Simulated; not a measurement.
GaP:
Space group P6₃mc (No. 186); a = b = 3.8329 Å, c = 6.3185 Å, α = β = 90.00°, γ = 120.00°

```json
[
 {"atom": "Ga", "site": "2b", "symmetry": "3m.", "x": "0.3333", "y": "0.6667", "z": "0.0001"},
 {"atom": "P", "site": "2b", "symmetry": "3m.", "x": "0.3333", "y": "0.6667", "z": "0.3739"}
]
```

Relaxed with PBEsol.

Question: Give the optical modes at the zone centre with their infrared activity from DFPT, PBEsol in a plane-wave PAW code.

Answer: Transverse frequencies, without the LO–TO term; a row sums one degenerate level.

| ω (cm⁻¹) | degeneracy | IR ((D/Å)²/amu) | activity | symmetry |
|---|---|---|---|---|
| 74 | 2 | 0.00 | IR-inactive | E2 |
| 228 | 1 | 0.00 | IR-inactive | B1 |
| 349 | 2 | 0.00 | IR-inactive | E2 |
| 355 | 1 | 10.09 | IR | A1 |
| 358 | 2 | 17.11 | IR | E1 |
| 366 | 1 | 0.00 | IR-inactive | B1 |

Question: How high does the top mode go among those that the LO–TO term moves?

Answer: 388 cm⁻¹ for q along x, 388 cm⁻¹ for q along y, 388 cm⁻¹ for q along z.

Space group P6_3mc (wurtzite). The workflow started from a Materials Project entry (that database holds measured and hypothetical structures alike); the Crystallography Open Database copy checked does not list it. It is not the phase usual at ambient conditions (space group No. 216). The cell was relaxed with PBEsol under the symmetry of its start; its stability against distortions is not shown here. Spin–orbit coupling is left out wherever it is not named.

Potentials: the later of the program's two PAW sets.
